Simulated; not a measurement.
AlN (wurtzite), relaxed and computed with several functionals (plane waves, PAW).

| functional | a (Å) | c (Å) | V (Å³/atom) | gap (eV) | ΔH_f (eV/atom) | B₀ by P(V) fit (GPa) | electron conductivity mass (mₑ) |
|---|---|---|---|---|---|---|---|
| PBE | 3.130 | 5.017 | 10.64 | 4.04 | -1.36 | 193 | 0.29 |
| LDA | [?] | [?] | [?] | [?] | [?] | [?] | [?] |
| r²SCAN | 3.107 | 4.978 | 10.40 | 4.87 | -1.62 | 210 | 0.30 |

### Question
Some entries are withheld; supply them.

### Answer

- LDA, a (Å): 3.089
- LDA, c (Å): 4.943
- LDA, V (Å³/atom): 10.21
- LDA, gap (eV): 4.42
- LDA, ΔH_f (eV/atom): -1.67
- LDA, B₀ by P(V) fit (GPa): 210
- LDA, electron conductivity mass (mₑ): 0.32

All cells were relaxed under the symmetry of their starts (and spin orders); stability against distortions was not tested throughout.

Potentials: the earlier of the program's two PAW sets. The files were generated under PBE; for other functionals the program regenerates the frozen cores, and for LDA and PBEsol the local potential too.

The program is a plane-wave DFT code.

Formation energies count from the lowest solids of the elements computed at the same level, not from gases.
